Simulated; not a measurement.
In PBE in a plane-wave PAW code, TaTe in the orthorhombic phase (Cmcm; Te on 4c, Ta on 4c) relaxes to a = 3.625 Å, b = 10.174 Å, c = 4.749 Å. Against the elements it lies at 0.11 eV/atom, with no fitted shifts.

Electronic character: metallic (no gap).

The start of the workflow was typed in or built on a structure type; neither database checked (COD, Materials Project) lists it. Whether it is the stable phase at ambient conditions was not checked. Symmetry was held in the PBE relaxation; its stability against distortions is not shown here. No spin polarisation was allowed. The references are the lowest solids computed at this level, not always the standard phases. Spin–orbit coupling is left out wherever it is not named.

Potentials: the earlier of the program's two PAW sets.
